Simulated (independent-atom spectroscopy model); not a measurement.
# Angle-resolved photoemission from 1.7 nm Pd on SrTiO₃

Calculated: angle-resolved photoelectron peak ratio of a uniform film on a substrate, with effective attenuation lengths from TPP-2M inelastic mean free paths (nominal band gaps) corrected for elastic scattering by the single-scattering albedo, Dirac-Hartree-Slater cross sections, magic-angle geometry in the dipole approximation. Angles are from the surface normal. Film Pd (10.79 g/cm³) on SrTiO₃ (5.12 g/cm³), photon energy 9251.7 eV, peaks Pd 2p3/2 (film) and Ti 1s (substrate).

Attenuation lengths: 5.48 nm for the film peak in the film, 4.01 nm for the substrate peak in the film and 5.83 nm in the substrate.

The ratio is R = R∞·[1 − exp(−d/(L_f cos θ))]/exp(−d/(L_s cos θ)), with L_f and L_s the first two lengths and R∞ = 2.904 the ratio of the bulk signals, which holds the third.

```csv
emission angle (°),film/substrate ratio
0,1.18
10,1.21
20,1.28
30,1.43
40,1.68
45,1.88
50,2.15
55,2.54
```
